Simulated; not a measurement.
**Settings compared: Al2I2O**

Run with:

```bash
dft run input.yaml --threads 1 --pin off --max-ram 2560MiB --backend cpu --events-out ev --progress --plain --runs-dir out
```

input.yaml:

```yaml
crystal:
  lattice:
    - [0.0, 0.0, 5.894674]
    - [6.748176, 0.0, 0.0]
    - [3.374088, 5.897132, -2.947337]
  atoms:
    - { symbol: I, position: [0.84922, 0.29914, 0.69844] }
    - { symbol: I, position: [0.15078, 0.70086, 0.30156] }
    - { symbol: I, position: [0.65078, 0.99758, 0.30156] }
    - { symbol: I, position: [0.34922, 0.00242, 0.69844] }
    - { symbol: Al, position: [0.59013, 0.58214, 0.18026] }
    - { symbol: Al, position: [0.40987, 0.41786, 0.81974] }
    - { symbol: Al, position: [0.90987, 0.7624, 0.81974] }
    - { symbol: Al, position: [0.09013, 0.2376, 0.18026] }
    - { symbol: O, position: [0.25, 0.5, 0.0] }
    - { symbol: O, position: [0.75, 0.5, 0.0] }
  symmetry: { tolerance: 0.0003 }
kpoints:
  mp_grid: { grid: [4, 4, 4], shift: [0, 0, 0] }
magnetization:
  spin_polarized: false
scf:
  occupations: { method: fermi_dirac }
hamiltonian:
  pseudopotentials: { kind: paw }
  xc: pbesol
basis:
  ecutwfc: 420
output:
  forces: true
  stress: true
  eigenvalues: true
```

Origin of the cell: a known structure type with other elements, at an estimated volume, so it need not be a known compound.

The smearing width isn't typed, so it takes its default of 0.1 eV.

Output of this run (shortened):

```
Pseudopotentials: kind: paw
Pseudopotential: I, paw, valence charge 17, recommended cutoff 420 eV (normal), I.paw
Pseudopotential: Al, paw, valence charge 3, recommended cutoff 420 eV (normal), Al.paw
Pseudopotential: O, paw, valence charge 6, recommended cutoff 420 eV (normal), O.paw
Functional definition: PBEsol
  exchange = pbesol_x
  correlation = pbesol_c
Crystal: 10 atoms, lattice volume = 234.578 Å³
Basis set: ecut = 420 eV, 4593 PW (Γ), exchange–correlation on 80×96×100 points (8 copies of the dense FFT grid, shifted against one another)
Bands: 56, of which v1, the nominal top of the filled ones, is band 46 counted from 1 (45 counted from 0)
Symmetry: 8 space group operations
Space group: Ibam (ITA 72), of the structure as read, at distance tolerance 1.9e-3 Å
k-points: 18 of 64
[… 8 lines left out …]
Initial density: superposition of atomic densities (neutral atoms: chi_scale 0, normalization atom), corrected by the library's trained network
Functional: x = pbesol(κ = 0.804, μ = 0.123457), c = pbesol(β = 0.046)
SCF iter   1: F=—  HF=-32950.172982 eV  Δρ=6.80e-3  dr2=1.03e-1  defer=11
SCF iter   2: F=—  HF=-32950.151762 eV  Δρ=2.41e-3  dr2=1.44e-2  defer=20
SCF iter   3: F=—  HF=-32950.150100 eV  Δρ=1.26e-3  dr2=5.46e-3  defer=20
SCF iter   4: F=—  HF=-32950.149230 eV  Δρ=3.98e-4  dr2=6.44e-4  defer=20
SCF iter   5: F=—  HF=-32950.149120 eV  Δρ=8.18e-5  dr2=3.87e-5  defer=20
SCF iter   6: F=—  HF=-32950.149118 eV  Δρ=3.15e-5  dr2=4.90e-6  defer=20
SCF iter   7: F=—  HF=-32950.149117 eV  Δρ=6.70e-6  dr2=3.12e-7  defer=20
SCF iter   8: F=-32950.149117 eV  HF=-32950.149117 eV  Δρ=2.29e-6  dr2=3.58e-8
SCF 1 converged in 8 iterations: F = -32950.149117 eV  dr2 = 3.58e-8
SCF converged after 8 iterations
Free energy (F): -32950.149117 eV
Harris-Foulkes:  -32950.149117 eV  (|F-HF|=2.74e-8)
Internal energy: -32949.969361 eV  (E = F + TS)
E sigma→0 (E₀):  -32950.059239 eV
Entropy (-TS):   -0.179757 eV (-17.976 meV/atom)
Fermi energy:    7.693484 eV
--- Per-component energies (eV) ---
  E_band       = -1449.924911
  E_kinetic    = 1182.638597
  E_local      = -8655.627863  (includes V_loc(G=0)·N_el)
  E_nonlocal   = -221.551082
  E_hartree    = 4399.570187
  E_xc         = -805.828160
  E_vxc        = -809.631272  (∫ρ·V_xc dr)
  E_paw        = -21063.084935  (= ΣΔE_a)
  E_vpaw       = -1744.898047  (= ΣTr[D̂ρ^β])
  E_aug_tail   = 0.004820  (compensation charges beyond the density's cutoff)
  E_ewald      = -7787.886624
  E_core_change = 1.795700  (= ΣΔE_core)
  E_smearing   = -0.179757  (= −TS)
  Σ components = -32950.149117   (vs F -32950.149117, Δ=0.00e0)
--- Forces (eV/Å), atoms counted from 1 ---
  atom   1  I      0.465872    -0.035235    -0.000000
  atom   2  I     -0.465872     0.035235     0.000000
[… 3 lines left out …]
  atom   6  Al     1.068588     1.287723    -0.000000
  atom   7  Al    -1.068588     1.287723     0.000000
  atom   8  Al     1.068588    -1.287723    -0.000000
  atom   9  O     -0.000000    -0.000000    -0.000000
  atom  10  O      0.000000     0.000000     0.000000
  max |Σ_I F_I| component: 2.22e-16 eV/Å
--- Stress (GPa, compression-positive) ---
       -1.636604      -0.000000       0.000000
       -0.000000      -8.524589       0.000000
        0.000000       0.000000      -6.495246
  P = ⅓ Tr σ = -5.5521 GPa (-55.521 kbar)
```

The same input was run again with these changes:

1. `scf.lower_state_search` default → light; `hamiltonian.pseudopotentials` { kind: paw } → { kind: paw, source: jth }
2. `scf.initial_density.chi_scale` default → 0.1; `basis.xc_grid` default → 3; `scf.occupations.method` fermi_dirac → methfessel_paxton; `scf.occupations.width` default → 0.01
3. `scf.occupations.width` default → 0.3
4. `hamiltonian.xc` pbesol → PBE-sol; `scf.max_iter` default → 60

| run | end | SCF iterations | P (GPa) | max force component (eV/Å) | moment (μB) | ΔE(σ→0) (meV/atom) |
| --- | --- | --- | --- | --- | --- | --- |
| base | converged | 8 | -5.55 | 1.288 | – | 0 |
| 1 | input refused | 0 | – | – | – | – |
| 2 | converged | 8 | -5.48 | 1.290 | – | 1.03 |
| 3 | converged | 8 | -5.23 | 1.259 | – | -8.97 |
| 4 | input refused | 0 | – | – | – | – |

Energies are compared only where functional, datasets, charge and starting cell are the same.

Not properties of the system: run 3 (too coarse or loose: `scf.occupations.width` = 0.3).

Caveats of the base run: no spin, though holes on the anions or broken bonds may carry moments; no spin-orbit coupling, though heavy elements are present.

Run 3: wide smearing.

The base run ran for 16 s on 1 thread of Arm Neoverse V1, on a shared host, peak memory 0.53 GiB, from the program's own first density.
